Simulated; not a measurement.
Input:

Input:
```yaml
crystal:
  lattice:
    - [2.0322871052, 1.1733415072, 3.7171854152]
    - [-2.0322871052, 1.1733415072, 3.7171854152]
    - [0.0, -2.3466830145, 3.7171854152]
  atoms:
    - { symbol: Sb, position: [0.228749007, 0.228749007, 0.228749007] }
    - { symbol: As, position: [0.771247993, 0.771247993, 0.771247993] }
kpoints:
  mp_grid: { grid: [12, 12, 12] }
hamiltonian:
  xc: r2scan
  pseudopotentials: { kind: paw }
scf:
  occupations: { method: gaussian, width: 0.05 }
relax:
  f_tol: 0.01
  max_steps: 60
  cell: { stress_tol: 0.008 }
output: { eigenvalues: true }
```

Output (shortened):

```
Pseudopotential: Sb, paw, valence charge 15
Pseudopotential: As, paw, valence charge 15
Functional definition: r2SCAN
Crystal: 2 atoms, lattice volume = 53.183 Å³
Basis set: ecut = 500 eV, 1333 PW (Γ), exchange–correlation on 144×144×144 points (64 copies of the dense FFT grid, shifted against one another)
Bands: 19, of which v1, the nominal top of the filled ones, is band 15 counted from 1 (14 counted from 0)
Symmetry: 6 space group operations
Space group: R3m (ITA 160), of the structure as read, at distance tolerance 3.8e-5 Å
k-points: 189 of 1728 (time reversal used)
SCF iter   1: F=—  HF=-11363.699233 eV  |F-HF|=—  |Δ(HF+E_count)|=         —  Δρ=4.78e-3  dr2=1.02e-2  dr2_τ=2.16e-3  ethr=1.77e-3  ⟨swp⟩=6.1  Hψ=18605  notcnv=0
preconditioner: auto → Kerker (q_TF=auto, 2.480 Å⁻¹)
SCF iter   2: F=—  HF=-11363.707974 eV  |F-HF|=—  |Δ(HF+E_count)|=   8.74e-3  Δρ=2.82e-3  dr2=3.79e-3  dr2_τ=3.50e-5  ethr=3.41e-5  ⟨swp⟩=2.0  Hψ=8694  notcnv=0
SCF iter   3: F=—  HF=-11363.708156 eV  |F-HF|=—  |Δ(HF+E_count)|=   1.82e-4  Δρ=1.28e-3  dr2=9.26e-4  dr2_τ=9.22e-6  ethr=1.26e-5  ⟨swp⟩=2.0  Hψ=4690  notcnv=0
SCF iter   4: F=—  HF=-11363.708206 eV  |F-HF|=—  |Δ(HF+E_count)|=   4.98e-5  Δρ=2.84e-4  dr2=5.98e-5  dr2_τ=6.26e-7  ethr=3.09e-6  ⟨swp⟩=3.0  Hψ=6428  notcnv=0
SCF iter   5: F=—  HF=-11363.708218 eV  |F-HF|=—  |Δ(HF+E_count)|=   1.20e-5  Δρ=1.04e-4  dr2=8.29e-6  dr2_τ=1.04e-7  ethr=1.99e-7  ⟨swp⟩=2.1  Hψ=4254  notcnv=0
SCF iter   6: F=—  HF=-11363.708220 eV  |F-HF|=—  |Δ(HF+E_count)|=   1.89e-6  Δρ=3.09e-5  dr2=5.34e-7  dr2_τ=8.02e-9  ethr=2.76e-8  ⟨swp⟩=2.4  Hψ=4880  notcnv=0
SCF iter   7: F=-11363.708220 eV  HF=-11363.708220 eV  |F-HF|=1.60e-8  |Δ(HF+E_count)|=   2.88e-7  Δρ=9.62e-6  dr2=4.38e-8  dr2_τ=1.92e-9  ethr=3.33e-10  ⟨swp⟩=6.2  Hψ=17062  notcnv=0
SCF 1 converged in 7 iterations: F = -11363.708220 eV  dr2 = 4.38e-8
relax step   1: F+E_penalty+E_count = -11363.70821992 eV  Δ(F+E_penalty+E_count) = +0.000e0 eV  max|allowed force component| = 1.011e-3 eV/Å  Δτ_max = 0.0000 Å  P = +0.046 GPa  Ω = 53.183 Å³  (7 SCF iters, dr2 threshold 1.00e-7 eV, accepted)
Crystal: 2 atoms, lattice volume = 53.299 Å³
iter 1 solved again at ethr=1.43e-8 eV; its pass at ethr=3.10e-3 eV (dr2=4.28e-6 eV) is discarded
SCF iter   1: F=—  HF=-11363.708141 eV  |F-HF|=—  |Δ(HF+E_count)|=         —  Δρ=8.95e-5  dr2=2.36e-6  dr2_τ=4.76e-5  ethr=1.43e-8  ⟨swp⟩=3.0  Hψ=21837  notcnv=0
preconditioner: auto → Kerker (q_TF=auto, 2.479 Å⁻¹)
SCF iter   2: F=—  HF=-11363.708223 eV  |F-HF|=—  |Δ(HF+E_count)|=   8.21e-5  Δρ=6.30e-5  dr2=1.89e-6  dr2_τ=2.37e-8  ethr=7.85e-9  ⟨swp⟩=2.5  Hψ=6342  notcnv=0
SCF iter   3: F=—  HF=-11363.708224 eV  |F-HF|=—  |Δ(HF+E_count)|=   8.40e-8  Δρ=2.90e-5  dr2=4.24e-7  dr2_τ=5.99e-9  ethr=6.31e-9  ⟨swp⟩=1.2  Hψ=3628  notcnv=0
SCF iter   4: F=—  HF=-11363.708224 eV  |F-HF|=—  |Δ(HF+E_count)|=   1.12e-7  Δρ=5.86e-6  dr2=2.52e-8  dr2_τ=2.52e-10  ethr=1.41e-9  ⟨swp⟩=2.1  Hψ=6428  notcnv=0
SCF iter   5: F=-11363.708224 eV  HF=-11363.708224 eV  |F-HF|=5.88e-9  |Δ(HF+E_count)|=   8.21e-9  Δρ=3.29e-6  dr2=1.08e-8  dr2_τ=7.07e-11  ethr=3.71e-11  ⟨swp⟩=5.5  Hψ=14985  notcnv=0
SCF 2 converged in 5 iterations: F = -11363.708224 eV  dr2 = 1.08e-8
relax step   2: F+E_penalty+E_count = -11363.70822369 eV  Δ(F+E_penalty+E_count) = -3.765e-6 eV  max|allowed force component| = 1.843e-3 eV/Å  Δτ_max = 0.0014 Å  P = -0.031 GPa  Ω = 53.299 Å³  energy of the carried Pulay correction = -9.667e-6 eV  (5 SCF …
Crystal: 2 atoms, lattice volume = 53.294 Å³
Basis set: ecut = 500 eV, 1345 PW (Γ), exchange–correlation on 144×144×144 points (64 copies of the dense FFT grid, shifted against one another)
iter 1 solved again at ethr=2.24e-9 eV; its pass at ethr=3.10e-3 eV (dr2=6.71e-7 eV) is discarded
SCF iter   1: F=—  HF=-11363.708230 eV  |F-HF|=—  |Δ(HF+E_count)|=         —  Δρ=3.73e-5  dr2=8.34e-7  dr2_τ=3.40e-6  ethr=2.24e-9  ⟨swp⟩=3.0  Hψ=22592  notcnv=0
preconditioner: auto → Kerker (q_TF=auto, 2.479 Å⁻¹)
SCF iter   2: F=—  HF=-11363.708236 eV  |F-HF|=—  |Δ(HF+E_count)|=   6.10e-6  Δρ=2.40e-5  dr2=4.40e-7  dr2_τ=4.49e-9  ethr=2.24e-9  ⟨swp⟩=2.5  Hψ=5464  notcnv=0
SCF iter   3: F=—  HF=-11363.708236 eV  |F-HF|=—  |Δ(HF+E_count)|=   4.76e-8  Δρ=1.12e-5  dr2=1.18e-7  dr2_τ=1.20e-9  ethr=1.47e-9  ⟨swp⟩=1.3  Hψ=3724  notcnv=0
SCF iter   4: F=-11363.708236 eV  HF=-11363.708236 eV  |F-HF|=1.37e-9  |Δ(HF+E_count)|=   2.60e-8  Δρ=3.20e-6  dr2=4.46e-9  dr2_τ=8.21e-11  ethr=2.54e-11  ⟨swp⟩=4.1  Hψ=15417  notcnv=0
SCF 3 converged in 4 iterations: F = -11363.708236 eV  dr2 = 4.46e-9
relax step   3: F+E_penalty+E_count = -11363.70823609 eV  Δ(F+E_penalty+E_count) = -1.240e-5 eV  max|allowed force component| = 3.470e-3 eV/Å  Δτ_max = 0.0002 Å  P = -0.017 GPa  Ω = 53.294 Å³  energy of the carried Pulay correction = -9.386e-6 eV  (4 SCF …
Crystal: 2 atoms, lattice volume = 53.298 Å³
iter 1 solved again at ethr=1.92e-9 eV; its pass at ethr=3.10e-3 eV (dr2=5.75e-7 eV) is discarded
SCF iter   1: F=—  HF=-11363.708233 eV  |F-HF|=—  |Δ(HF+E_count)|=         —  Δρ=3.89e-5  dr2=6.17e-7  dr2_τ=4.94e-6  ethr=1.92e-9  ⟨swp⟩=3.0  Hψ=21687  notcnv=0
preconditioner: auto → Kerker (q_TF=auto, 2.479 Å⁻¹)
SCF iter   2: F=—  HF=-11363.708238 eV  |F-HF|=—  |Δ(HF+E_count)|=   5.35e-6  Δρ=2.70e-5  dr2=3.17e-7  dr2_τ=4.31e-9  ethr=1.92e-9  ⟨swp⟩=3.0  Hψ=6499  notcnv=0
SCF iter   3: F=—  HF=-11363.708238 eV  |F-HF|=—  |Δ(HF+E_count)|=   1.70e-8  Δρ=5.97e-6  dr2=2.77e-8  dr2_τ=3.02e-9  ethr=1.06e-9  ⟨swp⟩=2.0  Hψ=4727  notcnv=0
SCF iter   4: F=—  HF=-11363.708238 eV  |F-HF|=—  |Δ(HF+E_count)|=   1.05e-8  Δρ=3.84e-6  dr2=8.01e-9  dr2_τ=1.03e-10  ethr=9.22e-11  ⟨swp⟩=3.0  Hψ=6404  notcnv=0
SCF iter   5: F=-11363.708238 eV  HF=-11363.708238 eV  |F-HF|=6.77e-10  |Δ(HF+E_count)|=   4.51e-9  Δρ=1.38e-6  dr2=1.23e-9  dr2_τ=2.32e-11  ethr=4.35e-12  ⟨swp⟩=3.2  Hψ=14944  notcnv=0
SCF 4 converged in 5 iterations: F = -11363.708238 eV  dr2 = 1.23e-9
relax step   4: F+E_penalty+E_count = -11363.70823842 eV  Δ(F+E_penalty+E_count) = -2.331e-6 eV  max|allowed force component| = 3.936e-4 eV/Å  Δτ_max = 0.0005 Å  P = +0.005 GPa  Ω = 53.298 Å³  energy of the carried Pulay correction = -9.792e-6 eV  (5 SCF …
Crystal: 2 atoms, lattice volume = 53.298 Å³
iter 1 solved again at ethr=1.27e-7 eV; its pass at ethr=3.10e-3 eV (dr2=3.81e-5 eV) is discarded
SCF iter   1: F=—  HF=-11363.708248 eV  |F-HF|=—  |Δ(HF+E_count)|=         —  Δρ=6.44e-6  dr2=2.08e-9  dr2_τ=8.06e-10  ethr=1.27e-7  ⟨swp⟩=2.9  Hψ=27310  notcnv=0
preconditioner: auto → Kerker (q_TF=auto, 2.479 Å⁻¹)
SCF iter   2: F=—  HF=-11363.708249 eV  |F-HF|=—  |Δ(HF+E_count)|=   8.79e-7  Δρ=3.26e-6  dr2=7.16e-10  dr2_τ=1.25e-9  ethr=6.93e-12  ⟨swp⟩=3.4  Hψ=8980  notcnv=0
SCF iter   3: F=—  HF=-11363.708249 eV  |F-HF|=—  |Δ(HF+E_count)|=   3.37e-8  Δρ=1.68e-6  dr2=3.08e-10  dr2_τ=3.02e-10  ethr=2.39e-12  ⟨swp⟩=2.0  Hψ=4536  notcnv=0
SCF iter   4: F=—  HF=-11363.708249 eV  |F-HF|=—  |Δ(HF+E_count)|=   1.02e-8  Δρ=5.63e-7  dr2=5.42e-11  dr2_τ=3.22e-11  ethr=1.03e-12  ⟨swp⟩=2.0  Hψ=4541  notcnv=0
SCF iter   5: F=—  HF=-11363.708249 eV  |F-HF|=—  |Δ(HF+E_count)|=   1.18e-9  Δρ=1.03e-7  dr2=4.22e-12  dr2_τ=7.35e-13  ethr=1.81e-13 (applied; sched 1.00e-12)  ⟨swp⟩=3.0  Hψ=6431  notcnv=0
SCF iter   6: F=-11363.708249 eV  HF=-11363.708249 eV  |F-HF|=0.00e0  |Δ(HF+E_count)|=  3.09e-11  Δρ=2.72e-8  dr2=2.92e-13  dr2_τ=1.44e-14  ethr=1.00e-12  ⟨swp⟩=4.1  Hψ=15711  notcnv=0
SCF 5 converged in 6 iterations: F = -11363.708249 eV  dr2 = 2.92e-13
relax step   5: F+E_penalty+E_count = -11363.70824917 eV  Δ(F+E_penalty+E_count) = -1.075e-5 eV  max|allowed force component| = 3.944e-4 eV/Å  Δτ_max = 0.0000 Å  P = +0.006 GPa  Ω = 53.298 Å³  stress off target by 5.77e-3 GPa  SCF on the basis re-selected at …
basis re-selected at this cell: Δ(F+E_penalty+E_count) = -1.075e-5 eV, ΔP = +0.000 GPa vs the last step
the relaxation is at rest under the 6 symmetry operations that the run kept from its start: a minimum is not shown …
SCF converged after 6 iterations
Stability not checked: this state was not tested for a lower state beside it, because too few of the mixer's solves of this state at the end of the SCF gave a …
Free energy (F): -11363.708249 eV
Harris-Foulkes:  -11363.708249 eV  (|F-HF|=0.00e0)
Internal energy: -11363.707967 eV  (E = F + TS)
E sigma→0 (E₀):  -11363.708108 eV
Entropy (-TS):   -0.000282 eV (-0.141 meV/atom)
Fermi energy:    9.901157 eV
--- Per-component energies (eV) ---
  E_band       = -437.350191
  E_kinetic    = 308.082283
  E_local      = -3361.470706  (includes V_loc(G=0)·N_el)
  E_nonlocal   = -307.574147
  E_hartree    = 1691.927495
  E_xc         = -201.150549
  E_vxc        = -186.630847  (∫ρ·V_xc dr)
  E_paw        = -6448.625542  (= ΣΔE_a)
  E_vpaw       = -284.966599  (= ΣTr[D̂ρ^β])
  E_aug_tail   = -0.000007  (compensation charges beyond the density's cutoff)
  E_vtau       = 11.354849  (kinetic-family band-sum trace: ∫τ·v_τ [+ j·A + Jᵃ·Aᵃ] dr)
  E_ewald      = -3043.945423
  E_core_change = -0.951371  (= ΣΔE_core)
  E_smearing   = -0.000282  (= −TS)
  E_closure    =  0.000000  (closes the sum)
  Σ components = -11363.708249   (vs F -11363.708249, Δ=0.00e0)
  [band-id]    e_kinetic+e_local+e_nonlocal+2·e_hartree+e_vxc+e_vpaw+e_augmentation_tail+e_vtau = -437.350185   (vs E_band -437.350191, Δ=6.16e-6)
--- Forces (eV/Å), atoms counted from 1 ---
  atom   1  Sb     0.00000000     0.00000000     0.00039462
  atom   2  As     0.00000000     0.00000000    -0.00039426
  max |Σ_I F_I| component: 3.68e-7 eV/Å
--- Stress (GPa, compression-positive) ---
        0.005376       0.000000       0.000000
        0.000000       0.005376       0.000000
        0.000000       0.000000       0.005766
  P = ⅓ Tr σ = 0.0055 GPa (0.055 kbar)
--- Band table (eV; the first three rows and the last of 189) ---
  k-point 0: bands = ["-26.9514", "-26.9514", "-26.9331", "-26.9331", "-26.9237", "-20.4991", "-20.4991", "-20.4593", "-20.4593", "-20.4488", "-4.4276", "4.2172", "7.3744", "7.7881", "7.7881", "11.7494", "12.7487", "12.7487", "16.3122"]
  k-point 1: bands = ["-26.9514", "-26.9514", "-26.9331", "-26.9331", "-26.9236", "-20.4992", "-20.4984", "-20.4596", "-20.4595", "-20.4484", "-4.3438", "3.8995", "7.4149", "7.7412", "7.8149", "11.8422", "12.5458", "12.6339", "15.7782"]
  k-point 2: bands = ["-26.9513", "-26.9511", "-26.9330", "-26.9330", "-26.9235", "-20.4998", "-20.4967", "-20.4603", "-20.4600", "-20.4471", "-4.0943", "3.1027", "7.3529", "7.6220", "8.0513", "11.7094", "12.1795", "12.2920", "15.3658"]
  k-point 188: bands = ["-26.9513", "-26.9513", "-26.9326", "-26.9326", "-26.9234", "-20.5005", "-20.5005", "-20.4576", "-20.4576", "-20.4471", "-3.1923", "0.2913", "8.1291", "8.1291", "9.3724", "10.5393", "10.5393", "11.4617", "17.5663"]
--- Relaxed structure (4 steps of the walk, 4 accepted, 1 SCFs on fresh bases) ---
  F+E_penalty+E_count = -11363.70824917 eV   max|allowed force component| = 3.944e-4 eV/Å   (the final SCF, on the basis selected at the relaxed cell)
  cell:  # Å, volume = 53.2977 Å³
    - [2.0319518002990793, 1.17314791886631, 3.7264132973960953]
    - [-2.0319518002990793, 1.17314791886631, 3.7264132973960953]
    - [0.0, -2.346295837782744, 3.7264132973803155]
  atoms:
    - { symbol: Sb, position: [0.2286015962519342, 0.2286015962519342, 0.22860159625193416] }
    - { symbol: As, position: [0.7713954037480659, 0.7713954037480659, 0.7713954037480659] }
```

Cost: about 70 core-seconds (a rough figure) on shared cores.

The first step of the workflow began from a Materials Project structure, measured or hypothetical; the Crystallography Open Database copy checked does not list it. COD files the formula under space group No. 166, so this cell is another polymorph or a model. Whether it is the stable phase at ambient conditions was not checked. The cell was relaxed with r²SCAN under the symmetry of its start; its stability against distortions is not shown here. A crystal of weakly bound layers computed without a dispersion correction: the cell and the soft elastic constants depend strongly on that. Spin–orbit coupling is left out wherever it is not named.

Potentials: the later of the program's two PAW sets.

The program is a plane-wave DFT code.
